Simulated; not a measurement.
CsZn4P3: input and output

Input file of the program:

```yaml
crystal:
  lattice:
    - [4.206194, 0.074762, -0.100428]
    - [0.074762, 4.071149, 0.030841]
    - [-0.254003, 0.078004, 10.33321]
  atoms:
    - { symbol: Cs, position: [0.0147, 0.997687, 0.502723], spin: 0.125 }
    - { symbol: P, position: [0.511223, 0.486033, 0.277392], spin: 0.125 }
    - { symbol: P, position: [0.503827, 0.508564, 0.72247], spin: 0.125 }
    - { symbol: P, position: [0.997443, 0.008183, 0.004073], spin: 0.125 }
    - { symbol: Zn, position: [0.002198, 0.485751, 0.156377], spin: 0.125 }
    - { symbol: Zn, position: [0.498457, 0.990065, 0.154898], spin: 0.125 }
    - { symbol: Zn, position: [0.013988, 0.505785, 0.849224], spin: 0.125 }
    - { symbol: Zn, position: [0.512724, 0.997643, 0.847035], spin: 0.125 }
kpoints:
  mp_grid: { grid: [4, 5, 2], shift: [0.0, 0.0, 0.5] }
magnetization:
  spin_polarized: true
scf:
  occupations: { method: fermi_dirac, width: 0.061 }
  lower_state_search: "off"
  max_iter: 200
hamiltonian:
  pseudopotentials: { kind: paw }
  xc: pbe
basis:
  ecutwfc: 420
  fft_grid_basis: typed
total_charge: 1.0
output:
  forces: true
  stress: true
  eigenvalues: true
  bader: true
  populations: true
  elf: true
  write_potential: true
  volumetric_format: npy
  dos:
    e_range: [-12, 8]
    de: 0.05
    projected: { site_lists: { Cs: [Cs], P: [P], Zn: [Zn] } }
checkpoint:
  read: saved_state
```

The saved state is an earlier solution for the same cell, perhaps on another mesh. The state carries no moments; the state need not be the lowest.

Excerpt of what it printed:

```
Pseudopotentials: kind: paw
Pseudopotential: Cs, paw, valence charge 9, recommended cutoff 420 eV (normal), Cs.paw
Pseudopotential: P, paw, valence charge 5, recommended cutoff 420 eV (normal), P.paw
Pseudopotential: Zn, paw, valence charge 12, recommended cutoff 420 eV (normal), Zn.paw
Functional definition: PBE
  exchange = pbe_x(kappa = kappa, mu = beta*pi^2/3)
  correlation = pbe_c(beta = beta)
Crystal: 8 atoms, lattice volume = 176.773 Å³
Basis set: ecut = 420 eV, 3433 PW (Γ), exchange–correlation on 60×60×144 points (8 copies of the dense FFT grid, shifted against one another)
Bands: 44, of which v1, the nominal top of the filled ones, is band 36 counted from 1 (35 counted from 0)
Symmetry: 1 space group operations
Space group: P1 (ITA 1), of the structure as read, at distance tolerance 5.6e-5 Å
Magnetic group: BNS 1.1 (UNI 1), of the structure as read, at distance tolerance 5.6e-5 Å
k-points: 20 of 40 (time reversal used)
Initial density: read from a saved state, or passed on in memory by an earlier SCF of this step, an earlier step, the calling program or the single point that the run made first
Starting moments: Σ|m| = 1 μB on 8 of 8 sites; this step starts from the density that it was given
Functional: x = pbe(κ = 0.804, μ = 0.2195), c = pbe(β = 0.0667)
Magnetization: 0.0000 μB (35.5000 up, 35.5000 down)
Absolute magnetization: 0.0000 μB (∫|ρ↑−ρ↓|, with the PAW one-centre terms)
Spin contamination: 0.0000 ħ² per cell (⟨S²⟩ above its minimum at these occupations)
Per-site moments (μB) at R_I (Å): [(2.020e-8, 1.4575), (1.907e-6, 0.9872), (1.636e-6, 0.9849), (1.580e-6, 1.0395), (1.619e-7, 1.0015), (2.039e-7, 0.9872), (1.622e-7, 1.0148), (1.478e-7, 0.9849)]
Free energy (F): -21223.2679 eV
Harris-Foulkes:  -21223.2679 eV  (|F-HF|=3.71e-9)
Internal energy: -21223.2386 eV  (E = F + TS)
E sigma→0 (E₀):  -21223.2532 eV
Entropy (-TS):   -0.0293 eV (-3.660 meV/atom)
Fermi energy:    6.6126 eV
--- Per-component energies (eV) ---
  E_band       = 23.3416
  E_kinetic    = 861.6148
  E_local      = -10198.3035  (includes V_loc(G=0)·N_el)
  E_nonlocal   = 2578.0111
  E_hartree    = 4453.2672
  E_xc         = -897.6688
  E_vxc        = -503.7487  (∫ρ·V_xc dr)
  E_paw        = -14079.7663  (= ΣΔE_a)
  E_vpaw       = -1620.7708  (= ΣTr[D̂ρ^β])
  E_aug_tail   = -0.0014  (compensation charges beyond the density's cutoff)
  E_ewald      = -3940.3917
  E_smearing   = -0.0293  (= −TS)
  E_deformation_potential = 12.9846  (in the stress; not in F)
--- Forces (eV/Å), atoms counted from 1 ---
  atom   1  Cs    -0.0390     0.0090    -0.0477
  atom   2  P      0.1055     0.0763    -0.2500
  atom   3  P     -0.1116    -0.1336     0.5984
  atom   4  P      0.0373    -0.1439    -0.1783
  atom   5  Zn    -0.1064     0.1179     0.0489
  atom   6  Zn     0.1149    -0.0328    -0.0487
  atom   7  Zn     0.0966    -0.0211    -0.1191
  atom   8  Zn    -0.0972     0.1282    -0.0034
--- Stress (GPa, compression-positive) ---
       -0.9995      -0.8316       1.4060
       -0.8316       1.4406      -0.0168
        1.4060      -0.0168       1.9264
  P = ⅓ Tr σ = 0.7892 GPa (7.892 kbar)
--- Löwdin populations: 8 sites ---
  site symbol       q [e]    m [muB]
     0     Cs      8.2317     0.0000
     1      P      6.1434     0.0000
     2      P      6.1318     0.0000
     3      P      6.3496     0.0000
     4     Zn     10.7950     0.0000
     5     Zn     10.7963     0.0000
     6     Zn     10.8118     0.0000
     7     Zn     10.8108     0.0000
  spilling = 0.0131 (of n_electrons = 71.0000)
```

Origin: a strained cell with displaced atoms, so it need not be a known compound. Caveats: the k mesh is coarse if the cell is a metal; charged cell with a uniform background.

The run behind this (8 atoms in its input) took 3.1 min of wall time on one thread (processor not recorded). The program was a development build.
